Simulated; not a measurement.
Mn$_{3}$Ge:
```cif
data_Ge4Mn12
_chemical_formula_sum 'Mn12 Ge4'
_space_group_name_H-M_alt 'P 1'
_space_group_IT_number 1
_cell_length_a 4.45304
_cell_length_b 5.34928
_cell_length_c 9.41167
_cell_angle_alpha 90.000
_cell_angle_beta 90.000
_cell_angle_gamma 90.000
loop_
_space_group_symop_operation_xyz
  'x, y, z'
loop_
_atom_site_label
_atom_site_type_symbol
_atom_site_fract_x
_atom_site_fract_y
_atom_site_fract_z
_atom_site_occupancy
Mn1 Mn 0.75000 0.25501 0.08998 1
Mn2 Mn 0.25000 0.74499 0.91002 1
Mn3 Mn 0.25000 0.50000 0.65445 1
Mn4 Mn 0.75000 0.50000 0.34555 1
Mn5 Mn 0.75000 0.74499 0.08998 1
Mn6 Mn 0.25000 0.25501 0.91002 1
Ge1 Ge 0.75000 0.50000 0.82990 1
Ge2 Ge 0.25000 0.50000 0.17010 1
Mn7 Mn 0.75000 0.75501 0.58998 1
Mn8 Mn 0.25000 0.24499 0.41002 1
Mn9 Mn 0.25000 0.00000 0.15445 1
Mn10 Mn 0.75000 0.00000 0.84555 1
Mn11 Mn 0.75000 0.24499 0.58998 1
Mn12 Mn 0.25000 0.75501 0.41002 1
Ge3 Ge 0.75000 0.00000 0.32990 1
Ge4 Ge 0.25000 0.00000 0.67010 1
```
The run is spin-polarised; directions of the spins, atom by atom: ↑ ↑ ↑ ↑ ↑ ↑ 0 0 ↓ ↓ ↓ ↓ ↓ ↓ 0 0.

Relaxed with r²SCAN.

Question: Tabulate the valence density and the electron localisation function along the shortest Mn–Ge contact (2.64 Å), r²SCAN (plane waves, PAW).

Answer: 

| distance from Mn (Å) | density (e/Å³) | ELF |
|---|---|---|
| 0.26 | 19.21 | 0.84 |
| 0.40 | 11.74 | 0.75 |
| 0.53 | 5.97 | 0.61 |
| 0.66 | 2.61 | 0.44 |
| 0.79 | 1.09 | 0.27 |
| 0.92 | 0.53 | 0.16 |
| 1.06 | 0.35 | 0.15 |
| 1.19 | 0.30 | 0.25 |
| 1.32 | 0.30 | 0.40 |
| 1.45 | 0.34 | 0.48 |
| 1.58 | 0.40 | 0.46 |
| 1.71 | 0.51 | 0.41 |
| 1.85 | 0.78 | 0.36 |
| 1.98 | 1.47 | 0.26 |
| 2.11 | 3.63 | 0.13 |
| 2.24 | 10.33 | 0.04 |
| 2.37 | 25.53 | 0.01 |

The density is the valence pseudo-density with augmentation charge, so density and ELF within about 1 Å of a nucleus are not all-electron values.

Space group Cmcm, an orthorhombic distortion of the hexagonal P6_3/mmc structure that the imposed collinear spin order allows. The first step of the workflow began from a Materials Project structure, measured or hypothetical; the Crystallography Open Database copy checked does not list it. Whether it is the stable phase at ambient conditions was not checked. Symmetry was held in the r²SCAN relaxation, as lowered by the spin order; whether a distortion lowers the energy is not shown. Magnetic state: antiferromagnetic, chosen from 5 collinear starts compared on coarse meshes (ties went to the first, and starts can fall back to one state), not the ground state: hexagonal Mn$_{3}$Ge is known as a non-collinear, triangular antiferromagnet, and no non-collinear order was tried. The program gave a warning on the electronic state, which may not be the lowest.

Potentials: the later of the program's two PAW sets.
